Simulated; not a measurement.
Sc2Si2O7, in the lowest of the structures calculated here: C2/m (No. 12), mS22; a = 6.5512 Å, b = 8.5776 Å, c = 4.7330 Å, α = γ = 90.00°, β = 102.92°; Sc 4g (0.000, 0.310, 0.000); Si 4i (0.224, 0.000, 0.407); O 8j (0.235, 0.158, 0.211); O 2c (0.500, 0.500, 0.500); O 4i (0.105, 0.500, 0.280). The numbers are results of PBE (plane waves to 420 eV, PAW, scalar-relativistic), not measurements. Element references, the lowest calculated here: Sc (P6₃/mmc), Si (Fd-3m), O (C2/m, ferromagnetic, forced by one molecule a cell; α-O2 is antiferromagnetic); gases are represented by their molecular solids.

**Question.** Predict the formation energy of this C2/m form of Sc2Si2O7 from the elements from PBE.

**Answer.** -3.14 eV/atom.

Static energies, no anion corrections, no zero-point energy. Values are rounded to 0.01 eV/atom. The compounds carry no spin polarisation.
